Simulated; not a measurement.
HgI₂:
```cif
data_Hg2I4
_chemical_formula_sum 'Hg2 I4'
_space_group_name_H-M_alt 'P 1'
_space_group_IT_number 1
_cell_length_a 4.34247
_cell_length_b 4.34247
_cell_length_c 11.83620
_cell_angle_alpha 90.000
_cell_angle_beta 90.000
_cell_angle_gamma 90.000
loop_
_space_group_symop_operation_xyz
  'x, y, z'
loop_
_atom_site_label
_atom_site_type_symbol
_atom_site_fract_x
_atom_site_fract_y
_atom_site_fract_z
_atom_site_occupancy
Hg1 Hg 0.00000 0.00000 0.50000 1
Hg2 Hg 0.50000 0.50000 0.00000 1
I1 I 0.50000 0.00000 0.14651 1
I2 I 0.50000 0.00000 0.64651 1
I3 I 0.00000 0.50000 0.35349 1
I4 I 0.00000 0.50000 0.85349 1
```

Relaxed with LDA.

Decompose the optical modes at the zone centre into irreducible representations, and say which are infrared and Raman allowed.

Point group 4/mmm: Γ_opt = A1g + A2u + 2B1g + B2u + 3Eg + 2Eu. Infrared: A2u, Eu. Raman: A1g, B1g, Eg.

Assign frequencies (DFPT, the unnamed program at the LDA level (PAW); without the LO–TO term).

Eu 20, Eg 22, Eg 31, B1g 32, B2u 106, Eu 110, A1g 112, Eg 121, A2u 123, B1g 138 cm⁻¹.

Subscripts of B labels follow the axes of the standard setting.

Space group P4_2/nmc. The workflow started from a Materials Project entry (that database holds measured and hypothetical structures alike); the Crystallography Open Database files this formula in space group No. 137, but the cells were not matched. Whether it is the stable phase at ambient conditions was not checked. The cell was relaxed with LDA under the symmetry of its start; of distortions, only those at the zone centre were tested. A crystal of weakly bound layers computed without a dispersion correction: the cell and the soft elastic constants depend strongly on that. Spin–orbit coupling is left out wherever it is not named.

Potentials: the later of the program's two PAW sets.
